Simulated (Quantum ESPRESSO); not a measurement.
SrTiO₃, space group I4/mcm (No. 140):

```
CELL_PARAMETERS angstrom
     -2.76579     2.76579     3.91472
      2.76579    -2.76579     3.91472
      2.76579     2.76579    -3.91472
ATOMIC_POSITIONS crystal
  Sr 0.75000 0.25000 0.50000
  Sr 0.25000 0.75000 0.50000
  Ti 0.00000 0.00000 0.00000
  Ti 0.50000 0.50000 0.00000
  O  0.24105 0.74105 0.98210
  O  0.75895 0.25895 0.01790
  O  0.74105 0.75895 0.50000
  O  0.25895 0.24105 0.50000
  O  0.75000 0.75000 0.00000
  O  0.25000 0.25000 0.00000
```
Geometry: a computed entry of the Materials Project; it was not checked against measured cells. It is SrTiO3 in I4/mcm; whether this form has been observed was not checked. Stability against distortions was not tested. The run has no spin polarisation.

| site | Wyckoff letter | site symmetry |
|---|---|---|
| Sr | b | -42m |
| Ti | c | 4/m |
| O1 | h | m2m |
| O2 | a | 422 |

Cores are frozen. Against all-electron runs on small test molecules, this scheme's |Vzz| missed by −2 to +6 % on O. Sr had no test against all-electron runs.

**Question.** Where does symmetry force the field gradient to vanish or to be axial, and what does PBE PAW (JTH datasets; density from pw.x of a modified build of Quantum ESPRESSO, gradients reconstructed from it by a script) give?

**Answer.** 
| site | by symmetry | Vzz (a.u.) | η_Q |
|---|---|---|---|
| Sr | axial, η = 0 (an axis of order 3 or more) | -0.023 | 0.00 |
| Ti | axial, η = 0 (an axis of order 3 or more) | under 0.02 | – |
| O1 | η is free | 0.126 | 0.01 |
| O2 | axial, η = 0 (an axis of order 3 or more) | 0.125 | 0.00 |
